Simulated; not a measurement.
CuCl:
```
CuCl
1.0
    0.00000     2.64498     2.64498
    2.64498     0.00000     2.64498
    2.64498     2.64498     0.00000
Cu Cl
1 1
Cartesian
  0.00000   0.00000   0.00000
  3.96746   3.96746   3.96746
```

Relaxed with PBEsol.

**Question.** Give charges and volumes of the independent atoms from Bader basins, PBEsol (plane waves, PAW).

**Answer.** 

| atom | Bader charge (e) | Bader volume (Å³) |
|---|---|---|
| Cu1 | +0.58 | 14.3 |
| Cl2 | -0.58 | 22.7 |

Space group F-43m (zinc blende). The PBEsol relaxation kept the symmetry of its start. The run is not spin-polarised.

Potentials: the later of the program's two PAW sets.
